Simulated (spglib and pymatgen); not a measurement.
Space group R-3, hexagonal axes (No. 148); a = 5.379 Å, b = 5.379 Å, c = 14.295 Å, α = 90.00°, β = 90.00°, γ = 120.00°

```json
[
 {"atom": "Zn", "site": "6c", "symmetry": "3.", "x": "0.0000", "y": "0.0000", "z": "0.3655"},
 {"atom": "Sn", "site": "6c", "symmetry": "3.", "x": "0.0000", "y": "0.0000", "z": "0.1500"},
 {"atom": "O", "site": "18f", "symmetry": "1", "x": "0.3061", "y": "0.0080", "z": "0.2481"}
]
```

All Sn atoms are moved by 0.15 Å along [001], the rest is kept.

Problem. What space group results, and how do the sites split?

Solution. Trigonal, point group 3 (order 3, from 6), Pearson symbol hR10. (No energy is implied.) Sites in one of the equivalent settings:

Space group R3, hexagonal axes (No. 146); a = b = 5.379 Å, c = 14.295 Å, α = β = 90.00°, γ = 120.00°

```tsv
atom	site	symmetry	x	y	z
Zn	3a	3.	0.0000	0.0000	0.6345
Zn	3a	3.	0.0000	0.0000	0.3655
Sn	3a	3.	0.0000	0.0000	0.8605
Sn	3a	3.	0.0000	0.0000	0.1605
O	9b	1	0.3061	0.0080	0.2481
O	9b	1	0.3606	0.3253	0.0852
```

Structure: Materials Project mp-14628, relaxed with DFT. By spglib and pymatgen, symprec 0.01 Å.
